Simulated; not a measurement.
**Cs started on an I site in cubic perovskite CsSnI3, 40 atoms, charge 0**

All numbers come from an electronic-structure code (PAW, plane waves, no spin–orbit coupling) at the single k point (¼, ¼, ¼) without its symmetry partners. The atoms were relaxed with PBEsol in a fixed cell; other functionals are single points on those atoms unless said otherwise. The valence top and gap of the host come from its small cell on a dense mesh, with the band extrema sought between the mesh points, lined up by the mean potential, PBEsol gap 0.15 eV, r²SCAN gap 0.31 eV.

Relaxed structure:

```
Cs Sn I
1.0
    12.31446    0.00000    0.00000
     0.00000   12.31446    0.00000
     0.00000    0.00000   12.31446
Cs Sn I
9 8 23
Direct
  0.02244 0.03440 0.00128
  0.96397 0.98736 0.50900
  0.01228 0.52194 0.95381
  0.98703 0.46899 0.49445
  0.48940 0.06758 0.00432
  0.55948 0.91446 0.50290
  0.48891 0.50401 0.01223
  0.52462 0.49667 0.49431
  0.35284 0.14076 0.49543
  0.23084 0.27273 0.24783
  0.23450 0.27877 0.74008
  0.25172 0.76415 0.24886
  0.25203 0.77070 0.74830
  0.74226 0.24022 0.25422
  0.73672 0.24488 0.75250
  0.75653 0.73884 0.24712
  0.75237 0.74167 0.75635
  0.22363 0.29085 0.99573
  0.26178 0.72450 0.99930
  0.25130 0.83100 0.49953
  0.75820 0.25051 0.00303
  0.69676 0.21389 0.50363
  0.74215 0.70957 0.00107
  0.78628 0.72993 0.50133
  0.98767 0.22301 0.29729
  0.98600 0.22852 0.73539
  0.00375 0.78249 0.23600
  0.00195 0.79057 0.77072
  0.48705 0.28082 0.24485
  0.48685 0.29244 0.76380
  0.50508 0.72262 0.26669
  0.50346 0.71561 0.73373
  0.26262 0.01865 0.21798
  0.27159 0.02016 0.78180
  0.23053 0.51918 0.29684
  0.21616 0.52407 0.69911
  0.72338 0.98794 0.24068
  0.71993 0.99058 0.76232
  0.76486 0.48745 0.26684
  0.77282 0.49048 0.73147
```

Chemical potentials μ are those of reference phases of the elements at zero temperature by the same functional (the usual solids, diamond for C, grey Sn, and the molecules H2, N2, O2, F2, Cl2, Br2 and S8).

```tsv
functional	E(defect) − E(host) − Σ nμ + q·E_VBM (eV)	monopole (eV)	alignment (eV)	formation energy at E_F = VBM (eV)	moment (μB)	wall time, shared host
PBEsol	1.19	0.00	0.00	1.19	0 (no spin)	18 s on NVIDIA GB200 (relaxation)
r²SCAN	1.54	0.00	0.00	1.54	0 (no spin)	4.8 s on NVIDIA GB200
```

r²SCAN one-electron levels near the gap (the ten most localised at most), from the host's valence top:

```
level (eV)  spin  filling  atoms sharing it  element of the atom with most weight
      0.54  both     2.00               5.2                                    Sn
```

The runs had no spin polarisation though PBEsol leaves holes or close levels at the Fermi level; a state of higher spin may be lower.

All elements are taken at their own reference at once; growth conditions shift these energies, within the limits that competing phases set.

The ideal cubic host may itself distort, and that gain is in these energies.

One k point and a cell of this size can leave errors of several tenths of an eV in such numbers.
